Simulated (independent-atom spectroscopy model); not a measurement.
ZrSnF₆: X-ray fluorescence

Material: ZrSnF₆, density 4.86 g/cm³ (from a cell in the Crystallography Open Database). Simulated primary fluorescence of a thick homogeneous sample (Sherman equation, xraylib cascade cross sections); no secondary enhancement or detector response. Only a fixed set of main lines is modelled (Kα, Kβ; from Sc Lℓ, Lη, Lα, Lβ1-4,6,15, Lγ1-3; from Gd Mα and Mβ, which are rough), and Siegbahn partners within 80 eV are merged at their weighted mean. Lines under 1 keV or 0.3 % are left out.

Conditions: 22.163 keV photons, incidence 90°, take-off 30° from the surface.

```csv
energy (keV),assignment,relative intensity,depth (μm)
15.691,Zr Kα2,51.7,31
15.775,Zr Kα1,100.0,31
17.662,"Zr Kβ1,3",30.2,38
17.969,Zr Kβ2,4.4,39
```

The depth is the 1/e sampling depth of each line in this geometry.

No peak is listed for Sn, F: its lines are not excited, lie outside the range or fall under the cut.
